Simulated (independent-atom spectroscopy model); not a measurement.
Calculated: specular X-ray reflectivity by Parratt recursion with Névot-Croce roughness and Henke factors; no beam divergence or background; θ is the grazing angle of incidence, not 2θ. Photon energy 17479.3 eV (λ = 0.7093 Å).

**Question.** A film of TaN lies on SrTiO₃ (density 5.12 g/cm³, roughness 0.35 nm). What thickness, density and surface roughness give this curve?

(θ (°), log₁₀ R): (0.090, -0.03), (0.130, -0.05), (0.170, -0.10), (0.210, -0.20), (0.250, -0.57), (0.290, -1.78), (0.330, -1.66), (0.370, -1.62), (0.410, -2.13), (0.450, -3.43), (0.490, -2.67), (0.530, -2.51), (0.570, -2.81), (0.610, -3.79), (0.650, -3.92), (0.690, -3.31), (0.730, -3.35), (0.770, -3.83), (0.810, -5.62), (0.850, -4.30), (0.890, -3.99), (0.930, -4.15), (0.970, -4.73), (1.010, -5.44), (1.050, -4.79), (1.090, -4.66), (1.130, -4.88), (1.170, -5.40), (1.210, -5.59), (1.250, -5.32), (1.290, -5.31), (1.330, -5.54), (1.370, -5.89), (1.410, -5.95), (1.450, -5.87), (1.490, -5.93), (1.530, -6.14), (1.570, -6.36), (1.610, -6.42), (1.650, -6.43)

**Answer.** The curve was made with thickness 10.4 nm, density 14.17 g/cm³ and roughness 0.6 nm. In a fit the fringe spacing fixes the thickness, the fringe contrast, and the critical angle where the film's is the higher one, the density, and the decay at high angle the roughness. Three successive clear minima on this grid, from 1.01° to 1.41°, give λ/(2Δsin θ) ≈ 10 nm without a refraction correction.
